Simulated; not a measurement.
# fluorite-structured RaI₂

Method: PBE, scalar-relativistic; no spin polarisation; PAW, 600 eV, Γ-centred 8×8×8 mesh, 0.05 eV Gaussian smearing; PAW files: the program's generated set soft_2.

```
Ra I
1.0
     0.00000    4.25908    4.25908
     4.25908    0.00000    4.25908
     4.25908    4.25908    0.00000
Ra I
1 2
Cartesian
  0.0000 0.0000 0.0000
  2.1295 2.1295 2.1295
  6.3886 6.3886 6.3886
```

This is a trial structure made by placing the elements on a prototype's sites, so it needn't be the stable form.

The cell is relaxed to zero pressure at this level.

The cell has space group Fm-3m (read at 0.01 Å). In it the stress is 0.00, 0.00, 0.00, 0.00, 0.00, 0.00 GPa and the largest force component 0.000 eV/Å. Each change below starts from this cell, without further relaxation. Stress is in GPa, positive in compression, in the order xx, yy, zz, yz, xz, xy; energies are counted from the cell above.

**Question.** One atom was moved along a Cartesian axis, and these forces appeared. Which atom, and about how far?
| atom | Fx (eV/Å) | Fy | Fz |
| --- | --- | --- | --- |
| Ra1 | 0.000 | 0.000 | 0.171 |
| I2 | 0.000 | 0.000 | -0.322 |
| I3 | 0.000 | 0.000 | 0.151 |

**Answer.** Atom 2 (I) is moved by 0.20 Å along z; the energy changes by 31.9 meV per cell.

**Question.** What happens when atom 2 (I) is moved by 0.02 Å along x?

**Answer.** The energy changes by 0.3 meV per cell, and the force on it along the shift is -0.0316 eV/Å (−F/u = 1.58 eV/Å²). Stress: 0.00, 0.00, 0.00, -0.04, 0.00, 0.00.
```
atom  Fx (eV/Å)     Fy     Fz
 Ra1      0.017  0.000  0.000
  I2     -0.032  0.000  0.000
  I3      0.015  0.000  0.000
```

**Question.** A single strain component, atoms carried along, gave the stress 0.01, 0.02, 0.01, 0.00, 0.17, 0.00. Which component, and about how large?

**Answer.** An engineering strain of -2 % in xz; the energy changes by 1.6 meV per cell.

**Question.** What stress follows from an engineering strain of 2 % in zz, atoms carried along?

**Answer.** -0.20, -0.20, -0.61, 0.00, 0.00, 0.00 GPa; the energy changes by 6.0 meV per cell. The gap on the mesh goes from 3.62 eV to 3.52 eV.
The change of the stress over the strain gives a clamped-atom stiffness of about 31 GPa for this component, a secant value that lies under the elastic constant in tension and over it in compression, by several per cent for each per cent of strain.
In a harmonic crystal the energy would rise by V(½Cε² − σ₀ε), with σ₀ the stress of the unstrained cell, = 5.9 meV, which matches.

**Question.** All atoms and the cell are disturbed at random:
```
CELL_PARAMETERS angstrom
-0.00839 4.29215 4.20712
4.20995 0.00261 4.19612
4.25220 4.32340 -0.03964
ATOMIC_POSITIONS crystal
Ra 0.00217 0.98635 0.00041
I 0.23386 0.25131 0.26487
I 0.76398 0.76234 0.73472
```
Give the energy change, the stress and the forces.

**Answer.** 33.2 meV per cell; stress 0.24, -0.11, 0.39, -0.11, 0.15, 0.30 GPa. The gap on the mesh goes from 3.62 eV to 3.55 eV.
```tsv
atom	Fx (eV/Å)	Fy	Fz
Ra1	0.149	-0.007	0.138
I2	-0.157	0.035	0.127
I3	0.008	-0.028	-0.265
```

**Question.** All atoms and the cell are disturbed at random:
```xyz
3
Lattice="-0.0855 4.2048 4.1614 4.2086 -0.0823 4.1582 4.2176 4.2107 -0.0913" Properties=species:S:1:pos:R:3 pbc="T T T"
Ra    0.2294    0.0739   -0.0282
I     1.8429    1.9594    2.0763
I     6.2684    6.2999    6.1801
```
Give the energy change, the stress and the forces.

**Answer.** 228.1 meV per cell; stress 1.02, 1.31, 1.57, 1.14, 0.80, 0.68 GPa. The gap on the mesh goes from 3.62 eV to 3.57 eV.
| atom | Fx (eV/Å) | Fy | Fz |
| --- | --- | --- | --- |
| Ra1 | -0.728 | -0.383 | -0.346 |
| I2 | 0.763 | 0.500 | 0.419 |
| I3 | -0.035 | -0.116 | -0.074 |

Semilocal functionals underestimate band gaps, commonly by a third or more. Spin–orbit coupling, which matters for such heavy elements, is left out.

Run times: 7 timed runs behind this (PBE single point; inputs of 3 atoms) took 37 s to 3.3 min of wall time each (median 73 s), on 2 threads (processor not recorded). The program was a development build.
